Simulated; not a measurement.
## IrO2 (rutile): frozen-phonon scan

IrO₂ (rutile)

```
IrO2
1.0
    4.52926     0.00000     0.00000
    0.00000     4.52926     0.00000
    0.00000     0.00000     6.35961
Ir O
4 8
Cartesian
  0.00000   0.00000   0.00000
  0.00000   0.00000   3.17980
  2.26463   2.26463   1.58990
  2.26463   2.26463   4.76971
  1.39696   1.39696   0.00000
  1.39696   1.39696   3.17980
  3.66159   0.86767   1.58990
  3.66159   0.86767   4.76971
  0.86767   3.66159   1.58990
  0.86767   3.66159   4.76971
  3.13230   3.13230   0.00000
  3.13230   3.13230   3.17980
```

The atoms are displaced by Q × the pattern below (from a DFPT mode at Z = (0.0, 0.0, 0.5), largest move 1; Q in Å), at fixed cell. It is one choice among 2 degenerate patterns. (q is in reciprocal vectors of the primitive cell; the cell shown is doubled to hold the pattern.)

```tsv
atom	x	y	z
O5	0.707	-0.707	0.000
O6	-0.707	0.707	0.000
O7	-0.141	-0.141	0.000
O8	0.141	0.141	0.000
O9	0.141	0.141	0.000
O10	-0.141	-0.141	0.000
O11	-0.707	0.707	0.000
O12	0.707	-0.707	0.000
```

Atoms not listed stay in place.

The numbers are results of PBE (plane waves to 420 eV, PAW, scalar-relativistic), not measurements. k mesh 10×10×8 (Γ-centred), Fermi-Dirac smearing 0.05 eV. The energy includes the smearing's −TS. With partly filled bands, energies and forces of such displacements shift with the k mesh and the smearing. IrO2 is run without spin polarisation and with no Hubbard U. IrO2 was relaxed with its symmetry unable to fall. Spin-orbit coupling is left out, though Ir is heavy. The zero of ΔE is the undisplaced structure.

| Q (Å) | ΔE (eV/cell) | −dE/dQ from forces (eV/Å) |
|---|---|---|
| -0.100 | 0.147 | 2.940 |
| -0.083 | 0.102 | 2.454 |
| -0.067 | 0.066 | 1.967 |
| -0.050 | 0.037 | 1.477 |
| -0.033 | 0.016 | 0.985 |
| -0.017 | 0.004 | 0.493 |
| 0.000 | 0.000 | 0.000 |
| 0.017 | 0.004 | -0.493 |
| 0.033 | 0.016 | -0.985 |
| 0.050 | 0.037 | -1.477 |
| 0.067 | 0.066 | -1.967 |
| 0.083 | 0.102 | -2.454 |
| 0.100 | 0.147 | -2.940 |

Summary:

```
Property                                                                                                              Value
-----------------------------------------------------------  --------------------------------------------------------------
Energy at Q = 0.100 Å                                                                                          147 meV/cell
Space group of the distorted cell                                                      Ccc2 (No. 37), lowered from P4_2/mnm
Symmetry of the curve                                                                         even: the same for both signs
Shape of the curve                                           a single well with its minimum at or next to zero displacement
Harmonic wavenumber from the curvature (finite differences)                                                        348 cm⁻¹
Wavenumber by perturbation theory (DFPT, on another k mesh)                                                        348 cm⁻¹
```

(A displaced cell: forces are minus the slopes of the energy, force constants its curvatures, and phonons follow from these.)
